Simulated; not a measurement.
ZrCl4 in space group P2/c (No. 13; Zr on 2e, Cl on 4g, Cl on 4g) under volume change, LDA in a plane-wave PAW code, shape and atoms relaxed at each volume.

```tsv
V (Å³/atom)	E − E(relaxed) (meV/atom)	P (GPa)	gap on the k-mesh (eV)
22.924	(withheld)	(withheld)	(withheld)
23.680	5.1	1.20	3.18
24.436	1.1	0.53	3.28
25.192	0.0	0.00	3.36
25.947	0.9	-0.38	3.44
26.703	(withheld)	(withheld)	(withheld)
27.459	6.7	-0.79	3.56
```

Q: What belongs in the gaps?

A: 
- 26.703, E − E(relaxed) (meV/atom): 3.3
- 26.703, P (GPa): -0.62
- 26.703, gap on the k-mesh (eV): 3.50
- 22.924, E − E(relaxed) (meV/atom): 12.8
- 22.924, P (GPa): 2.10
- 22.924, gap on the k-mesh (eV): 3.08

Q: What does a third-order Birch–Murnaghan fit give for V₀, B₀ and B′?

A: V₀ = 25.20 Å³/atom, B₀ = 14.4 GPa, B′ = 9.7.

Q: How does the gap respond to pressure near equilibrium?

A: dE_g/d ln V ≈ 2.6 eV, so dE_g/dP = −(dE_g/d ln V)/B₀ ≈ -180 meV/GPa (for the gap sampled on this mesh).

The workflow started from a Materials Project entry (that database holds measured and hypothetical structures alike); the Crystallography Open Database files this formula in space group No. 13, but the cells were not matched. Its standing as an ambient phase is unchecked. The cell was relaxed with LDA under the symmetry of its start; whether a distortion lowers the energy is not shown. The run is not spin-polarised. A crystal of weakly bound chains computed without a dispersion correction: the cell and the soft elastic constants depend strongly on that. Scalar-relativistic: spin–orbit coupling is off unless named, which matters more the heavier the elements.

Potentials: the later of the program's two PAW sets.
